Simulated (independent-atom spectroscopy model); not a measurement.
X-ray reflectivity of Ag / Si

Simulated: specular X-ray reflectivity by Parratt recursion with Névot-Croce roughness and Henke factors; no beam divergence or background; θ is the grazing angle of incidence, not 2θ. Photon energy 10000 eV; layers from the top.

```csv
layer,density (g/cm³),thickness (nm),roughness of its top (nm)
Ag,10.06,1.8,0.6
Si,2.33,substrate,0.2
```

(θ (°), log₁₀ R): (0.100, -0.02), (0.150, -0.04), (0.200, -0.49), (0.250, -0.84), (0.300, -1.07), (0.350, -1.25), (0.400, -1.40), (0.450, -1.54), (0.500, -1.67), (0.550, -1.79), (0.600, -1.90), (0.650, -2.01), (0.700, -2.12), (0.750, -2.23), (0.800, -2.34), (0.850, -2.45), (0.900, -2.56), (0.950, -2.67), (1.000, -2.78), (1.050, -2.89), (1.100, -3.01), (1.150, -3.13), (1.200, -3.25), (1.250, -3.37), (1.300, -3.49), (1.350, -3.62), (1.400, -3.75), (1.450, -3.88), (1.500, -4.01), (1.550, -4.14), (1.600, -4.27), (1.650, -4.39), (1.700, -4.50), (1.750, -4.60), (1.800, -4.69), (1.850, -4.76), (1.900, -4.82), (1.950, -4.87), (2.000, -4.91), (2.050, -4.94), (2.100, -4.97), (2.150, -5.00), (2.200, -5.03), (2.250, -5.06), (2.300, -5.09), (2.350, -5.12), (2.400, -5.16), (2.450, -5.20), (2.500, -5.24), (2.550, -5.28), (2.600, -5.32), (2.650, -5.36), (2.700, -5.41), (2.750, -5.46), (2.800, -5.50), (2.850, -5.55), (2.900, -5.60), (2.950, -5.65), (3.000, -5.69), (3.050, -5.74)

The reflectivity stays below one half from 0.2° on. Away from its ends the grid shows no minima deeper than 0.02 in log₁₀ R, and log₁₀ R is -5.7 at 3.05°.
